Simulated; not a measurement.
One crystal and one scan (energy against volume) at two levels, PBEsol (plane waves to 420 eV, PAW, scalar-relativistic) and PBE (plane waves to 420 eV, PAW, scalar-relativistic), each from its own relaxed cell and on its own mesh. The cell shown is that of PBEsol.

hypothetical TaAs (CsCl type)

```xyz
2
Lattice="3.1781 0.0000 0.0000 0.0000 3.1781 0.0000 0.0000 0.0000 3.1781" Properties=species:S:1:pos:R:3 pbc="T T T"
Ta     0.0000     0.0000     0.0000
As     1.5891     1.5891     1.5891
```

This relaxed cell (volume V₀) is scaled evenly in all directions, its shape held. Symmetry pins the atoms to their sites.

E stands for the smeared free energy. Spin-orbit coupling is left out, though Ta is heavy. TaAs is run without spin polarisation. TaAs was placed on the CsCl prototype; in this space group it isn't among the measured cells at hand, so it is a hypothetical phase, unless it forms under other conditions. TaAs was relaxed with its symmetry unable to fall. Percentages come from the unrounded values. Both scans cover V/V₀ from 0.940 to 1.060.

Results of PBEsol:

Lattice constant a (Å): 3.178
Pressure at the smallest volume (GPa): 13.8
Energy cost of the largest compression (meV/atom): 39
Energy cost of the largest expansion (meV/atom): 32
Bulk modulus B₀ (third-order Birch-Murnaghan fit) (GPa): 195.0
Pressure for 5 % compression (fit) (GPa): 11.2

Question: Estimate the PBE values.

Answer: 
```
quantity                                                   PBE     PBEsol − PBE
-------------------------------------------------------  -----  ---------------
Lattice constant a (Å)                                   3.215  -0.037 (-1.1 %)
Pressure at the smallest volume (GPa)                     12.7      +1.1 (+9 %)
Energy cost of the largest compression (meV/atom)           37        +2 (+5 %)
Energy cost of the largest expansion (meV/atom)             30        +2 (+5 %)
Bulk modulus B₀ (third-order Birch-Murnaghan fit) (GPa)  179.1   +15.9 (+8.9 %)
Pressure for 5 % compression (fit) (GPa)                  10.3      +0.9 (+9 %)
```

PBEsol gives the higher value for: pressure at the smallest volume; bulk modulus B₀; pressure for 5 % compression. PBEsol gives the lower value for: lattice constant a. Neither level is exact: the differences show how much the result hangs on the functional.

(Under strain, the slope of the energy per volume gives the stress and its curvature an elastic modulus.)
